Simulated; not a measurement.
A starting guess for TaGe:

```
CELL_PARAMETERS angstrom
      3.57700     0.00000     0.00000
     -1.78850     3.09777     0.00000
      0.00000     0.00000     3.49098
ATOMIC_POSITIONS crystal
  Ta 0.00000 0.00000 0.00000
  Ge 0.66667 0.33333 0.50000
```

### Question
What pressure does PBE in a plane-wave PAW code find here?

### Answer
-8.1 GPa.

### Question
Cell and atoms are relaxed under the start's symmetry. What changes?

### Answer
The volume shrinks by 11.8 % and the energy changes by -218 meV/atom; space group P-6m2. Structure at the end of this first relaxation, on a coarse k-mesh:
```
CELL_PARAMETERS angstrom
      3.08491     0.00000     0.00000
     -1.54246     2.67161     0.00000
      0.00000     0.00000     4.13958
ATOMIC_POSITIONS crystal
  Ta 0.00000 0.00000 0.00000
  Ge 0.66667 0.33333 0.50000
```

A made-up cell: these elements were put on the sites of a structure type; neither database checked (COD, Materials Project) lists it. Its standing as an ambient phase is unchecked. The cell was relaxed with PBE under the symmetry of its start; its stability against distortions is not shown here. No spin polarisation was allowed. Spin–orbit coupling is left out wherever it is not named.

Potentials: the later of the program's two PAW sets.
